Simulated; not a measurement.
K2NaCl3 (I4/mmm) from a database structure, relaxed with r2SCAN, was run under altered settings. All numbers are computed, without spin polarisation but where a row says otherwise.

```
CELL_PARAMETERS angstrom
-2.16837 2.16837 9.07047
2.16837 -2.16837 9.07047
2.16837 2.16837 -9.07047
ATOMIC_POSITIONS crystal
K 0.33378 0.33378 0.00000
K 0.66622 0.66622 0.00000
Na 0.00000 0.00000 0.00000
Cl 0.84177 0.84177 0.00000
Cl 0.15823 0.15823 0.00000
Cl 0.50000 0.50000 0.00000
```

The base run's other keys:
```yaml
kpoints:
  mp_grid: { grid: [4, 4, 4] }
hamiltonian:
  xc: hse06
scf:
  occupations: { method: fixed }
  n_extra_bands: 5
```

It takes 13 iterations with 3311 plane waves at 420 eV and 13 k points, and leaves a mean stress of +0.47 GPa. The gap over this mesh is 6.290 eV. It ran on 4 threads of Intel(R) Xeon(R) Processor @ 2.50GHz (Skylake/Cascade Lake) (shared host).

Outcomes, with energy and stress as changes against the base:
```tsv
setting	outcome	ΔF (meV/atom)	Δ mean stress (GPa)	gap on the mesh (eV)	iterations	wall time
PBE hybrid, exx coeff 1.0, omega 0.1 1/Å	converged	–	-1.1	11.896	20	2 min
scf.exx.q_mesh: [3, 3, 3]	refused	–	–	–	–	0.68 s
scf.mixing.ndim: 30	converged	0.0	0.0	6.290	13	90 s
```
A dash marks a value that wasn't obtained or can't be compared. Stress is positive in compression. The base took 87 s.

- PBE hybrid, exx coeff 1.0, omega 0.1 1/Å. That is 100 % exact exchange, screened with ω = 0.1 1/Å, against HSE06's 25 % screened at 0.208 1/Å. The mean stress moves by -1.1 GPa and the gap on the mesh by +5.605 eV (to 11.896). Totals of different functionals aren't comparable. The program warns that on this mesh the truncation of the exchange isn't bounded, so part of the change can be an error of the mesh.
- scf.exx.q_mesh: [3, 3, 3]. The input is refused before any iteration. Error: invalid value for `scf.exx.q_mesh`: must divide elementwise kpoints.mp_grid.grid

Within 1 meV an atom, 0.1 GPa and 0.005 eV of the base stay: scf.mixing.ndim: 30.

The stress of a hybrid is loosely converged in these runs.
